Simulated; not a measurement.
NaCl (CsCl type, Pm-3m) at seven volumes, the unnamed program at the HSE06 level (PAW), scaled uniformly. One row is withheld.

```tsv
V (Å³/atom)	P (GPa)	gap on the k-mesh (eV)
19.210	3.18	5.73
19.843	?	?
20.476	0.88	5.47
21.109	0.01	5.36
21.743	-0.75	5.25
22.376	-1.38	5.15
23.009	-1.91	5.06
```

Task: Fit the shown pressures and predict the withheld one.

Result: P = (3/2)B₀(x^(7/2) − x^(5/2))[1 + (3/4)(B′ − 4)(x − 1)] with x = (V₀/V)^(2/3). Least squares on the six rows gives V₀ = 21.110 Å³/atom, B₀ = 27.1 GPa, B′ = 4.64. At V = 19.843, x = 1.0421 and P = 1.94 GPa. The run itself gave 1.94 GPa.

Task: Do the same for the gap.

Result: A parabola in y = ln(V/V₀) gives E_g = 5.36 + (-3.7)y + (3)y² eV; at y = -0.0619 that is 5.60 eV. The run gave 5.59 eV.

This is a known high-pressure phase of the composition, computed here far below the pressures at which it is stable, and without temperature. The cell that was scaled had been relaxed to zero pressure with HSE06 under the symmetry of its start; its stability against distortions is not shown here.

Potentials: the later of the program's two PAW sets.
